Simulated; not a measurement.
## WC-type PaSb

The computed numbers are results of PBEsol, scalar-relativistic (collinear spin) in a plane-wave PAW code at 420 eV, 10×10×8 k-mesh, Gaussian smearing of 0.05 eV; PAW files: the program's generated set soft_2.

```xyz
2
Lattice="3.8678 0.0000 0.0000 -1.9339 3.3496 0.0000 0.0000 0.0000 4.2427" Properties=species:S:1:pos:R:3 pbc="T T T"
Pa    0.0000    0.0000    0.0000
Sb    1.9339    1.1165    2.1214
```

This is a trial structure: such lanthanide and actinide compounds mostly take the rock-salt structure.

Magnetic state: ferromagnetic, site spin moments Pa 0.22 μB.

Task: Which orbitals carry the states at the Fermi level, and how many states are there?

Result: Within 0.1 eV of it: Pa 5f 78 %, Pa 6d 17 % (shares among the projected shells). The Fermi level sits on a steep edge: the density of states is 2.6, 5.0 and 6.7 states/eV per cell at −0.1, 0 and +0.1 eV.

Density of states (tetrahedra, averaged over 0.3 eV; states/eV per cell of 2 atoms; energy in eV from the Fermi level; projections on Löwdin-orthogonalised atomic orbitals, summed over sites):

```
    E  total  Pa 5f up  Pa 5f down  Sb 5p  Pa 6d up  Pa 6d down
-5.20    0.0       0.0         0.0    0.0       0.0         0.0
-4.90    0.1       0.0         0.0    0.0       0.0         0.0
-4.60    0.2       0.0         0.0    0.1       0.0         0.0
-4.30    0.8       0.0         0.0    0.4       0.1         0.1
-4.00    1.7       0.0         0.0    0.8       0.3         0.3
-3.70    2.1       0.0         0.0    1.0       0.4         0.4
-3.40    0.9       0.0         0.0    0.4       0.1         0.2
-3.10    0.8       0.0         0.0    0.4       0.1         0.1
-2.80    2.2       0.1         0.1    1.0       0.4         0.4
-2.50    2.6       0.1         0.1    1.3       0.5         0.5
-2.20    1.3       0.1         0.1    0.6       0.2         0.2
-1.90    1.2       0.1         0.1    0.6       0.2         0.2
-1.60    2.1       0.1         0.1    1.0       0.3         0.3
-1.30    2.2       0.2         0.2    1.0       0.3         0.3
-1.00    2.0       0.3         0.3    0.7       0.3         0.4
-0.70    1.8       0.3         0.2    0.3       0.5         0.4
-0.40    2.5       0.5         0.4    0.1       0.6         0.7
-0.10    3.1       1.5         0.6    0.1       0.4         0.4
 0.20    8.8       4.9         2.9    0.1       0.4         0.4
 0.50   11.3       4.2         6.1    0.2       0.3         0.4
 0.80   13.0       6.9         5.0    0.2       0.5         0.3
 1.10    8.3       2.0         4.5    0.3       0.7         0.7
 1.40    2.6       0.6         1.0    0.2       0.3         0.4
 1.70    1.4       0.3         0.4    0.2       0.2         0.3
 2.00    0.6       0.1         0.1    0.1       0.1         0.2
 2.30    0.7       0.1         0.1    0.1       0.2         0.2
 2.60    1.3       0.1         0.1    0.1       0.5         0.4
 2.90    1.4       0.1         0.1    0.2       0.5         0.5
 3.20    1.2       0.1         0.1    0.2       0.4         0.4
 3.50    2.1       0.1         0.1    0.3       0.6         0.6
 3.80    2.4       0.1         0.1    0.3       0.7         0.7
 4.10    1.5       0.0         0.0    0.2       0.4         0.5
 4.40    1.6       0.0         0.0    0.3       0.5         0.4
 4.70    2.3       0.0         0.0    0.5       0.6         0.6
 5.00    2.5       0.0         0.0    0.5       0.7         0.6
```

For elements this heavy, spin–orbit coupling would shift levels and gaps; it isn't included here. Site moments are of spin, integrated over atomic spheres.

Cost: a run of the calculation behind this (2 atoms in its input, 2 SCF iterations) took 24 s on 4 threads of Intel Xeon Platinum 8259CL (Skylake/Cascade Lake), with a peak memory of 0.7 GiB. Launch command: `dft run input.yaml --threads 4 --pin off --max-ram 4096MiB --backend cpu --events-out ev --progress --plain --runs-dir out`. The host was shared, and the program was a development build.
